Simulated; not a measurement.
ZrN:
```
CELL_PARAMETERS angstrom
      0.00000     2.29317     2.29317
      2.29317     0.00000     2.29317
      2.29317     2.29317     0.00000
ATOMIC_POSITIONS crystal
  Zr 0.50000 0.50000 0.50000
  N  0.00000 0.00000 0.00000
```

Relaxed with r²SCAN.

### Question
Map the valence electron density (e/Å³), cut off at 3 on the plane through (0.500, 0.500, 0.500) spanned by u = [1, 0, 0] and v = [0, 1, -1] in lattice vectors, from r²SCAN (plane waves, PAW).

### Answer
x is the fraction of u, y of v (the angle between them is 90°; rows are the nearest grid lines); atoms in the plane: Zr at (0.00, 0.00), N at (0.50, 0.50).
```
|@@@@=.     .=@@@@|
|@@@%-.     .-%@@@|
|@@@*:       :*@@@|
|@%*-.       .-*%@|
|=-:....:::....:-=|
|..  ..-=+=-..  ..|
|    .-+%@%+-.    |
|    :=%@@@%=:    |
|    :+@@@@@+:    |
|    :=%@@@%=:    |
|    .-+%@%+-.    |
|..  ..-=+=-..  ..|
|=-:....:::....:-=|
|@%*-.       .-*%@|
|@@@*:       :*@@@|
|@@@%-.     .-%@@@|
|@@@@=.     .=@@@@|
```
Scale: ten equal steps from 0.161 (start of ' ') to 3.00 (end of '@'), in the order ' .:-=+*#%@'; x runs from 0.000 to 1.00, y from 0.000 (bottom) to 1.00 (top).

The density is the valence pseudo-density with augmentation charge, so density and ELF within about 1 Å of a nucleus are not all-electron values.

Space group Fm-3m (rock salt). The r²SCAN relaxation kept the symmetry of its start. No spin polarisation was allowed.

Potentials: the earlier of the program's two PAW sets. The files were generated under PBE; for other functionals the program regenerates the frozen cores, and for LDA and PBEsol the local potential too.
